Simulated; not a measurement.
CsBr (CsCl type, Pm-3m) under volume change, PBE (plane waves, PAW), scaled uniformly.

```
V (Å³/atom)  E − E(relaxed) (meV/atom)  P (GPa)  gap on the k-mesh (eV)
-----------  -------------------------  -------  ----------------------
38.482                            15.9     1.47                    4.61
39.750                             6.6     0.89                    4.49
41.019                             1.6     0.41                    4.37
42.287                             0.0     0.00                    4.25
43.556                             1.3    -0.33                    4.15
44.825                             5.1    -0.61                    4.05
46.093                            10.9    -0.85                    3.96
```

What does a third-order Birch–Murnaghan fit give for V₀, B₀ and B′?

V₀ = 42.30 Å³/atom, B₀ = 12.2 GPa, B′ = 5.1.

How does the gap respond to pressure near equilibrium?

dE_g/d ln V ≈ -3.6 eV, so dE_g/dP = −(dE_g/d ln V)/B₀ ≈ 300 meV/GPa (for the gap sampled on this mesh).

The PBE relaxation kept the symmetry of its start. Scalar-relativistic: spin–orbit coupling is off unless named, which matters more the heavier the elements.

Potentials: the later of the program's two PAW sets.
